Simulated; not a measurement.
**MgCdSe2: balancing the decomposition**

These are results of DFT PBE, scalar-relativistic, plane waves, PAW, not measurements. All cells share a 420 eV cutoff and Γ-centred k meshes spaced at most about 0.3 Å⁻¹ (2π included). No spin polarisation.

Formation energies are uncorrected and refer to the elements' standard structures at the same level.

Temperature and zero-point effects are left out. The reference form of Se is held partly by dispersion forces, which this level lacks.

A trial structure of MgCdSe2 (reached from: YCuSe2 type (P3m1); relaxed: space group P3m1 (No. 156), a = 4.138 Å, c = 6.905 Å) has a formation energy of -0.867 eV/atom. At its composition the lowest mixture among the elements and 15 reference phases computed alike (others may be missing) consists of these:

```tsv
phase	source	ΔE_f (eV/atom)
CdSe (F-43m)	Materials Project	-0.633
MgSe (P6_3mc)	Materials Project	-1.261
```

Q: Write the balanced decomposition and find its energy per atom, per formula unit and per mole of formula units.

A: Balancing Mg, Cd and Se gives MgCdSe2 → CdSe + MgSe. The left side holds 4 atoms, and the products take 2/4 (CdSe) and 2/4 (MgSe) of them. The mixture therefore lies at 2/4 × (-0.633) + 2/4 × (-1.261) = -0.947 eV/atom. The reaction energy is -0.947 − (-0.867) = -0.080 eV/atom. Times 4 atoms that is -0.320 eV per MgCdSe2, and times 96.485 it is -31 kJ per mole of MgCdSe2. Decomposition is downhill, so the trial structure is unstable against this mixture.
